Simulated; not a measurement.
The relaxed structure here is a generated cell of NbP: the first start was made by placing the elements on the sites of a structure type, and the end was not matched to a known phase here, so it may be hypothetical.

A relaxed structure of NbP. Space group Pnma (No. 62). These are PBE (plane waves to 420 eV, PAW, scalar-relativistic) values and carry that method's errors.

```cif
data_Nb4P4
_chemical_formula_sum 'Nb4 P4'
_space_group_name_H-M_alt 'P 1'
_space_group_IT_number 1
_cell_length_a 5.97408
_cell_length_b 4.33046
_cell_length_c 4.71174
_cell_angle_alpha 90.000
_cell_angle_beta 90.000
_cell_angle_gamma 90.000
loop_
_space_group_symop_operation_xyz
  'x, y, z'
loop_
_atom_site_label
_atom_site_type_symbol
_atom_site_fract_x
_atom_site_fract_y
_atom_site_fract_z
_atom_site_occupancy
Nb1 Nb 0.81628 0.25000 0.14945 1
Nb2 Nb 0.31628 0.25000 0.35055 1
Nb3 Nb 0.18372 0.75000 0.85055 1
Nb4 Nb 0.68372 0.75000 0.64945 1
P1 P 0.95892 0.25000 0.65834 1
P2 P 0.45892 0.25000 0.84166 1
P3 P 0.04108 0.75000 0.34166 1
P4 P 0.54108 0.75000 0.15834 1
```

For NbP, the volume per atom is 15.24 Å³, the density comes out as 6.75 g/cm³ and the band gap comes out as no gap (metallic). The density of states at the Fermi level is about 0.42 states/eV/atom (0.05 eV Fermi–Dirac broadening, 8×11×10 k-mesh) and the shortest distances is Nb–P 2.47 Å; P–P 2.67 Å; Nb–Nb 3.13 Å. The k-mesh comes out as 8×11×10.

Band energies at high-symmetry points (eV from the Fermi level; labels of this space group; no spin-orbit coupling), from −5 eV up to 1.5 eV:

```tsv
point	energies
Γ	-4.08 -3.92 -2.91 -2.82 -2.62 -1.94 -1.77 -1.72 -1.20 0.01 0.14 0.45 0.45 0.64
X	-3.92 -3.92 -3.34 -3.34 -3.15 -3.15 -2.85 -2.85 -0.78 -0.78 -0.75 -0.75 0.93 0.93 1.07 1.07
S	-3.94 -3.94 -3.94 -3.94 -3.10 -3.10 -3.10 -3.10 -0.69 -0.69 -0.69 -0.69
Y	-4.44 -4.44 -3.42 -3.42 -2.64 -2.64 -2.45 -2.45 -1.13 -1.13 -0.31 -0.31 1.07 1.07
Z	-4.92 -4.92 -3.58 -3.58 -3.08 -3.08 -2.11 -2.11 -0.64 -0.64 -0.45 -0.45 -0.13 -0.13 1.31 1.31
U	-4.57 -4.57 -3.70 -3.70 -3.20 -3.20 -3.19 -3.19 -1.03 -1.03 -0.51 -0.51 0.67 0.67 1.07 1.07 1.52 1.52
R	-3.54 -3.54 -3.54 -3.54 -2.84 -2.84 -2.84 -2.84 -0.87 -0.87 -0.87 -0.87 1.16 1.16 1.16 1.16
T	-4.93 -4.93 -3.30 -3.30 -2.46 -2.46 -1.55 -1.55 -1.35 -1.35 -0.48 -0.48 0.03 0.03 0.49 0.49
```

No spin polarisation in the result.

The run could not lose the symmetry of its start; a randomly shaken copy of 8 atoms returns to this structure.
